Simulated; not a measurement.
OsO2:
```
OsO2
1.0
    4.50818     0.00000     0.00000
    0.00000     4.50818     0.00000
    0.00000     0.00000     3.20634
Os O
2 4
Cartesian
  0.00000   0.00000   0.00000
  2.25409   2.25409   1.60317
  1.38929   1.38929   0.00000
  3.11889   3.11889   0.00000
  0.86480   3.64338   1.60317
  3.64338   0.86480   1.60317
```

Relaxed with PBE. Special points in fractions of this cell's reciprocal vectors: Γ (0.000, 0.000, 0.000); X (0.000, 0.500, 0.000); M (0.500, 0.500, 0.000); Z (0.000, 0.000, 0.500); R (0.000, 0.500, 0.500); A (0.500, 0.500, 0.500).

List the band energies nearest the Fermi level at these points for PBE (plane waves, PAW).

In eV from the Fermi level; about four levels below and three above (degenerate sets whole), none deeper than 8.9 eV; points with the same levels are listed once.

```csv
k,below,above
Γ,-1.22 -1.22 -1.20 -1.12,2.09 2.16 4.32
X,-0.60 -0.60 -0.25 -0.25,0.56 0.56 4.59 4.59
M,-1.30 -1.30 -1.17 -1.17,0.89 0.89 3.62 3.62
Z,-3.91 -3.91 -0.64 -0.64,0.15 0.15 1.00 1.00
R,-1.69 -1.69 -0.46 -0.46,1.33 1.33 2.46 2.46
A,-0.52 -0.52 -0.48 -0.48,0.39 0.39 3.29 3.29
```

Space group P4_2/mnm (rutile). The first step of the workflow began from a Materials Project structure, measured or hypothetical; the Crystallography Open Database files this formula in space group No. 136, but the cells were not matched. Its standing as an ambient phase is unchecked. The PBE relaxation kept the symmetry of its start; its stability against distortions is not shown here. No spin polarisation was allowed. Spin–orbit coupling is left out wherever it is not named.

Potentials: the later of the program's two PAW sets.
